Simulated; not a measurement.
## ThCr2Si2-type GdCo2B2

Computed with an electronic-structure code (plane waves, PAW, 420 eV cutoff): PBE, scalar-relativistic, collinear spin, 12×12×12 k-mesh, Gaussian smearing of 0.05 eV. The datasets are the program's generated set soft_2.

```
CELL_PARAMETERS angstrom
-1.77774 1.77774 4.79293
1.77774 -1.77774 4.79293
1.77774 1.77774 -4.79293
ATOMIC_POSITIONS crystal
Gd 0.00000 0.00000 0.00000
Co 0.75000 0.25000 0.50000
Co 0.25000 0.75000 0.50000
B 0.34463 0.34463 0.00000
B 0.65537 0.65537 0.00000
```

The database's entry of this formula in the relaxed cell's space group, I4/mmm, has axes of 3.573 × 3.573 × 9.540 Å and 12.18 Å³/atom (1973), the relaxed one 3.555 × 3.555 × 9.586 Å and 12.12.

Magnetic state: ferromagnetic, site spin moments Gd 6.95 μB.

The cell is relaxed to zero pressure at this level.

The cell has space group I4/mmm (read at 0.01 Å). In it the stress is 0.00, 0.00, 0.00, 0.00, 0.00, 0.00 GPa and the largest force component 0.000 eV/Å. Each change below starts from this cell, without further relaxation. Stress is in GPa, positive in compression, in the order xx, yy, zz, yz, xz, xy; energies are counted from the cell above and are free energies with the smearing's entropy, which match forces and stress in a metal.

Problem. What happens when atom 5 (B) is moved by 0.20 Å along y?

Solution. The energy changes by 241.6 meV per cell, and the force on it along the shift is -2.496 eV/Å (−F/u = 12.48 eV/Å²). Stress: 0.42, 3.16, 1.60, 4.19, 0.00, 0.00.
| atom | Fx (eV/Å) | Fy | Fz |
| --- | --- | --- | --- |
| Gd1 | 0.000 | 0.271 | -0.050 |
| Co2 | 0.000 | 0.242 | -0.015 |
| Co3 | 0.000 | 1.780 | 0.522 |
| B4 | 0.000 | 0.203 | -0.029 |
| B5 | 0.000 | -2.496 | -0.428 |
In a harmonic crystal the energy would rise by −½F·u = ½ × 12.48 × 0.20² eV = 249.6 meV, close to the run's value; the rest is anharmonic or numerical.

Problem. What happens when atom 4 (B) is moved by 0.05 Å along z?

Solution. The energy changes by 11.1 meV per cell, and the force on it along the shift is -0.440 eV/Å (−F/u = 8.80 eV/Å²). Stress: -0.92, -0.92, -1.18, 0.00, 0.00, 0.00.
| atom | Fx (eV/Å) | Fy | Fz |
| --- | --- | --- | --- |
| Gd1 | 0.000 | 0.000 | 0.035 |
| Co2 | 0.000 | 0.000 | 0.197 |
| Co3 | 0.000 | 0.000 | 0.197 |
| B4 | 0.000 | 0.000 | -0.440 |
| B5 | 0.000 | 0.000 | 0.010 |
In a harmonic crystal the energy would rise by −½F·u = ½ × 8.80 × 0.05² eV = 11.0 meV, which matches.

Problem. What stress follows from an engineering strain of 2 % in xy, atoms carried along?

Solution. 0.08, 0.08, 0.03, 0.00, 0.00, -2.97 GPa; the energy changes by 11.2 meV per cell.
The change of the stress over the strain gives a clamped-atom stiffness of about 149 GPa for this component.
In a harmonic crystal the energy would rise by V(½Cε² − σ₀ε), with σ₀ the stress of the unstrained cell, = 11.2 meV, which matches.

Problem. A single strain component, atoms carried along, gave the stress 1.23, 3.71, 1.15, 0.00, 0.00, 0.00. Which component, and about how large?

Solution. An engineering strain of -1 % in yy; the energy changes by 6.9 meV per cell.

Without a U the 4f levels of Gd lie too near the Fermi level, so their share of the states there, and what hangs on it, is overstated. For elements this heavy, spin–orbit coupling would shift levels and gaps; it isn't included here. The run wasn't fully tested for a lower electronic state. Site moments are of spin, integrated over atomic spheres.

Time and hardware: 5 timed runs behind this (inputs of 5 atoms) took 20 to 77 s of wall time each (median 34 s), on 4 threads of Arm Neoverse V2. Launch command: `dft run input.yaml --threads 4 --pin off --max-ram 8192MiB --backend cpu --events-out ev --progress --plain --runs-dir out`. The hosts were shared with other jobs. The program was a development build.
